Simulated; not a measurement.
A starting guess for Pb:

```xyz
1
Lattice="0.0000 2.4750 2.4750 2.4750 0.0000 2.4750 2.4750 2.4750 0.0000" Properties=species:S:1:pos:R:3 pbc="T T T"
Pb     0.0000     0.0000     0.0000
```

What pressure does DFT-LDA with PAW potentials find here?

-2.2 GPa.

Cell and atoms are relaxed under the start's symmetry. What changes?

The volume shrinks by 4.5 % and the energy changes by -10 meV/atom; space group Fm-3m. Structure at the end of this first relaxation, on a coarse k-mesh:
```xyz
1
Lattice="0.0000 2.4377 2.4377 2.4377 0.0000 2.4377 2.4377 2.4377 0.0000" Properties=species:S:1:pos:R:3 pbc="T T T"
Pb     0.0000     0.0000     0.0000
```

The LDA relaxation kept the symmetry of its start. Spin–orbit coupling is left out wherever it is not named.

Potentials: the earlier of the program's two PAW sets. The files were generated under PBE; for other functionals the program regenerates the frozen cores, and for LDA and PBEsol the local potential too.
